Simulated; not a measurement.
**Ti2B3 and its competing phases**

Theory: DFT PBE, scalar-relativistic, plane waves, PAW. Settings: cutoff 420 eV, Γ-centred meshes spaced at most about 0.3 Å⁻¹, and about 0.25 Å⁻¹ or finer for metals (2π included), Gaussian smearing. No spin polarisation.

Formation energies are uncorrected and refer to the elements' standard structures at the same level.

All energies are static (0 K, no zero-point motion).

The competitors are the elements and 5 reference phases of this chemical system (from databases or known types: Ti2B, Ti3B, Ti3B4, TiB, TiB2), relaxed at the same level; other known phases may be missing.

The candidate was reached from: a relaxed cell, shaken at random and relaxed again.

```
CELL_PARAMETERS angstrom
3.21129 0.00000 0.00000
0.00000 3.21129 0.00000
0.00000 0.00000 4.84878
ATOMIC_POSITIONS crystal
Ti 0.50000 0.00000 0.68753
Ti 0.00000 0.50000 0.31247
B 0.50000 0.50000 0.00000
B 0.00000 0.50000 0.79943
B 0.50000 0.00000 0.20057
```

**Question.** Into what would it decompose?

**Answer.** Its formation energy is -0.513 eV/atom. The lowest competing mixture at this composition is this:

```
phase       space group             source  share of atoms  ΔE_f (eV/atom)
 TiB2  P6/mmm (No. 191)                COD          0.3000          -1.067
Ti3B4     Immm (No. 71)  Materials Project          0.7000          -0.942
```

The mixture lies at -0.979 eV/atom, and the candidate lies 0.47 eV/atom above it. The candidate matches no cell in the subsets of the Crystallography Open Database and the Materials Project at hand. The margin is far too high for a likely synthesis. It holds B–B nets (shortest 1.88 Å).
